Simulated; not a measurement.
With the unnamed program at the PBE level (PAW), SnTeO$_{3}$ in the trigonal phase (R3c; Sn on 6a, Te on 6a, O on 18b) relaxes to a = 6.530 Å, c = 14.226 Å. Te has 3 nearest neighbours from 1.93 Å (trigonal pyramidal). Its formation energy from the elements is -95 kJ/mol of atoms, with no fitted shifts.

The Kohn–Sham gap is 2.44 eV (indirect). Gap from PBE with spin–orbit coupling: 2.37 eV. The electron mass is 0.63, 1.2, 1.4 mₑ (principal values). The hole mass is 1.3, 1.3, 4.1 mₑ (principal values).

An equation-of-state fit gives a bulk modulus of 17.2 GPa.

The start of the workflow was typed in or built on a structure type; neither database checked (COD, Materials Project) lists it. Its standing as an ambient phase is unchecked. The PBE relaxation kept the symmetry of its start; whether a distortion lowers the energy is not shown. The volume moved by 33 % from the start of the relaxation. The references are the lowest solids computed at this level, not always the standard phases (solids in place of the gases). Scalar-relativistic: spin–orbit coupling is off unless named, which matters more the heavier the elements.

Potentials: the later of the program's two PAW sets.
